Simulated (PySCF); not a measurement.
A molecule has these computed properties:

| Quantity | Value |
|---|---|
| mean static polarisability (PBE0/def2-TZVPD, PySCF; gas phase, geometry B3LYP-D3(BJ)/def2-TZVP) | 48.3 bohr³ |
| dipole moment (CAM-B3LYP/def2-TZVPD, PySCF; gas phase, geometry B3LYP-D3(BJ)/def2-TZVP) | 1.72 D |
| highest occupied level (CAM-B3LYP/def2-TZVPD, PySCF; gas phase, geometry B3LYP-D3(BJ)/def2-TZVP) | -9.68 eV |
| orbital gap (CAM-B3LYP/def2-TZVPD, PySCF; gas phase, geometry B3LYP-D3(BJ)/def2-TZVP) | 9.57 eV |
| dipole moment (PBE0/def2-TZVPD, PySCF; gas phase, geometry B3LYP-D3(BJ)/def2-TZVP) | 1.67 D |
| highest occupied level (PBE0/def2-TZVPD, PySCF; gas phase, geometry B3LYP-D3(BJ)/def2-TZVP) | -8.36 eV |
| mean static polarisability (CAM-B3LYP/def2-TZVPD, PySCF; gas phase, geometry B3LYP-D3(BJ)/def2-TZVP) | 47.9 bohr³ |
| orbital gap (PBE0/def2-TZVPD, PySCF; gas phase, geometry B3LYP-D3(BJ)/def2-TZVP) | 7.57 eV |

Problem. To which candidate do these values belong?
A. ClZn (SMILES [Cl][Zn], multiplicity 2)
B. BiBr2 (SMILES [Br][Bi][Br], multiplicity 2)
C. HBrZn (SMILES [ZnH][Br])
D. BeBrF (SMILES [F][Be][Br])

Solution. C, HBrZn (SMILES [ZnH][Br]). The others differ: BeBrF (SMILES [F][Be][Br]) has dipole moment 0.34 D (PBE0/def2-TZVPD, PySCF; gas phase, geometry PBE0-D3(BJ)/def2-TZVP) and mean static polarisability 34.9 bohr³ (PBE0/def2-TZVPD, PySCF; gas phase, geometry PBE0-D3(BJ)/def2-TZVP); ClZn (SMILES [Cl][Zn], multiplicity 2) has dipole moment 2.90 D (PBE0/def2-TZVPD, PySCF; gas phase, geometry PBE-D3(BJ)/def2-TZVP) and dipole moment 2.92 D (CAM-B3LYP/def2-TZVPD, PySCF; gas phase, geometry PBE0-D3(BJ)/def2-TZVP); BiBr2 (SMILES [Br][Bi][Br], multiplicity 2) has dipole moment 3.64 D (CAM-B3LYP/def2-TZVPD, PySCF; gas phase, geometry B3LYP-D3(BJ)/def2-SVP) and mean static polarisability 94.9 bohr³ (CAM-B3LYP/def2-TZVPD, PySCF; gas phase, geometry B3LYP-D3(BJ)/def2-SVP).
